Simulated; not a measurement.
NaCrO2:
```
CELL_PARAMETERS angstrom
      5.37193     1.48904     0.00000
     -5.37193     1.48904     0.00000
     -0.73776     0.00000     4.98358
ATOMIC_POSITIONS crystal
  Na 0.75000 0.25000 0.25000
  Cr 0.00000 0.00000 0.00000
  O  0.40063 0.59937 0.13169
  O  0.09937 0.90063 0.36831
  Na 0.25000 0.75000 0.75000
  Cr 0.50000 0.50000 0.50000
  O  0.90063 0.09937 0.63169
  O  0.59937 0.40063 0.86831
```
The run is spin-polarised; directions of the spins, atom by atom: 0 ↑ 0 0 0 ↓ 0 0.

Relaxed with PBEsol.

**Question.** Give the Bader charges and basin volumes of the independent atoms, PBEsol in a plane-wave PAW code.

**Answer.** 

```json
[
 {"atom": "Na1", "Bader charge (e)": "+0.84", "Bader volume (Å³)": "7.5"},
 {"atom": "Cr2", "Bader charge (e)": "+1.67", "Bader volume (Å³)": "8.0"},
 {"atom": "O3", "Bader charge (e)": "-1.26", "Bader volume (Å³)": "12.2"}
]
```

Space group C2/m. The first step of the workflow began from a Materials Project structure, measured or hypothetical; the Crystallography Open Database copy checked does not list it. Its standing as an ambient phase is unchecked. The cell lies within 0.15 Å of space group R-3m, so the lower symmetry may be a remainder of the relaxation or due to the spin order. The cell was relaxed with PBEsol under the symmetry of its start, as lowered by the spin order; its stability against distortions is not shown here. Spin order of the final state: antiferromagnetic, chosen from 4 collinear starts compared on coarse meshes (ties went to the first, and starts can fall back to one state), not a proven ground state. No Hubbard U is applied.

Potentials: the later of the program's two PAW sets.
